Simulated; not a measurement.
Ca2Ge (anti-fluorite)

```xyz
3
Lattice="0.0000 3.5062 3.5062 3.5062 0.0000 3.5062 3.5062 3.5062 0.0000" Properties=species:S:1:pos:R:3 pbc="T T T"
Ca     5.2593     5.2593     5.2593
Ca     1.7531     1.7531     1.7531
Ge     0.0000     0.0000     0.0000
```

The slice is a {100} plane (indices of the conventional cell) through the point (0.000, 0.000, 0.000) (fractional), spanned by u = [100] and v = [0 1 -1] in vectors of this cell: u (4.96 Å) and v (4.96 Å, at 90° to u). It covers one period; positions are fractions (u, v).

Method: LDA (plane waves to 420 eV, PAW, scalar-relativistic). k mesh 8×8×8. These are valence fields of a PAW run, semicore shells included where kept as valence: close to a nucleus they are smooth pseudo fields. Ca2Ge was relaxed with its symmetry unable to fall. This structure of Ca2Ge comes from the Materials Project and wasn't matched to a measured cell, so whether it has been observed is unchecked; the measured ambient cells at hand have space group No. 62.

Three fields on this plane, each scaled to ten steps between its own extremes (0 low, 9 high; the total valence density on a logarithmic scale, the potential cut 8 eV below its top; x marks points blanked near nuclei; v = 0 in the bottom row):

Map A
```
|xxxxxxx2578776655566778752xxxxxx|
|xxxxxxx3678877666667788763xxxxxx|
|xxxxxx047888776666677888740xxxxx|
|xxxxxx367888877666778888763xxxxx|
|xxxxx25789988877777888998752xxxx|
|xxx035789999888777888999987530xx|
|12346789999998888888999999876432|
|55677899999999888889999999987765|
|77788999999999999999999999998877|
|78888999999999999999999999998888|
|77888899999999999999999999988887|
|77778889999999999999999999888777|
|66777888999999999999999998887776|
|66667788899999999999999988877666|
|55666778899999999999999988776665|
|55666778899999999999999988776665|
|55666778899999999999999988776665|
|66667788899999999999999988877666|
|66777888999999999999999998887776|
|77778889999999999999999999888777|
|77888899999999999999999999988887|
|78888999999999999999999999998888|
|77788999999999999999999999998877|
|55677899999999888889999999987765|
|12346789999998888888999999876432|
|xxx035789999888777888999987530xx|
|xxxxx25789988877777888998752xxxx|
|xxxxxx367888877666778888763xxxxx|
|xxxxxx047888776666677888740xxxxx|
|xxxxxxx3678877666667788763xxxxxx|
|xxxxxxx2578776655566778752xxxxxx|
|xxxxxxx1577776655566777751xxxxxx|
```

Map B
```
|xxxxxxx7999753100013579997xxxxxx|
|xxxxxxx8999753100013579998xxxxxx|
|xxxxxx689997531000135799986xxxxx|
|xxxxxx799997531000135799997xxxxx|
|xxxxx78999975310001357999987xxxx|
|xxx678999987531000135789999876xx|
|77889999998753110113578999999887|
|99999999987642110112467899999999|
|99999999886532100012356889999999|
|99999988765431100011345678899999|
|77777777654321000001234567777777|
|55555555433211000001123345555555|
|33333333221110000000111223333333|
|11111111111000000000001111111111|
|00000001100000000000000011000000|
|00000000000000000000000000000000|
|00000001100000000000000011000000|
|11111111111000000000001111111111|
|33333333221110000000111223333333|
|55555555433211000001123345555555|
|77777777654321000001234567777777|
|99999988765431100011345678899999|
|99999999886532100012356889999999|
|99999999987642110112467899999999|
|77889999998753110113578999999887|
|xxx678999987531000135789999876xx|
|xxxxx78999975310001357999987xxxx|
|xxxxxx799997531000135799997xxxxx|
|xxxxxx689997531000135799986xxxxx|
|xxxxxxx8999753100013579998xxxxxx|
|xxxxxxx7999753100013579997xxxxxx|
|xxxxxxx7999753100013579997xxxxxx|
```

Map C
```
|xxxxxxx9876654443444566789xxxxxx|
|xxxxxxx9876654433344566789xxxxxx|
|xxxxxx998765544333445567899xxxxx|
|xxxxxx987665443333344566789xxxxx|
|xxxxx98876554333333345567889xxxx|
|xxx998876654433222334456678899xx|
|99998876654433222223344566788999|
|88887766544332222222334456677888|
|77776665443322211122233445666777|
|76666554433221111111223344556666|
|66655544332211110111122334455566|
|55554443322111000001112233444555|
|44444333221110000000111223334444|
|44443332221100000000011222333444|
|44333322211100000000011122233334|
|33333322211000000000001122233333|
|44333322211100000000011122233334|
|44443332221100000000011222333444|
|44444333221110000000111223334444|
|55554443322111000001112233444555|
|66655544332211110111122334455566|
|76666554433221111111223344556666|
|77776665443322211122233445666777|
|88887766544332222222334456677888|
|99998876654433222223344566788999|
|xxx998876654433222334456678899xx|
|xxxxx98876554333333345567889xxxx|
|xxxxxx987665443333344566789xxxxx|
|xxxxxx998765544333445567899xxxxx|
|xxxxxxx9876654433344566789xxxxxx|
|xxxxxxx9876654443444566789xxxxxx|
|xxxxxxx9876654443444566789xxxxxx|
```

Task: Assign the maps to these fields: electron localisation function (ELF); valence electron density; electrostatic potential energy of an electron, from the cell's mean.

Result: A is the electrostatic potential energy of an electron, from the cell's mean; B is the electron localisation function (ELF); C is the valence electron density.
